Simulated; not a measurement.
**Question.** CdSe (rock salt, space group No. 225) is relaxed with the unnamed program at the PBE level (PAW). What lattice parameters of the conventional cell result?

**Answer.** a = 5.737 Å.

**Question.** Is it a metal or does it have a gap at this level?

**Answer.** No gap at this level.

Space group Fm-3m (rock salt). This is a known high-pressure phase of the composition, computed here at zero pressure and temperature. The cell was relaxed with PBE under the symmetry of its start; of distortions, only those at the zone centre were tested. Scalar-relativistic: spin–orbit coupling is off unless named, which matters more the heavier the elements.

Potentials: the later of the program's two PAW sets.
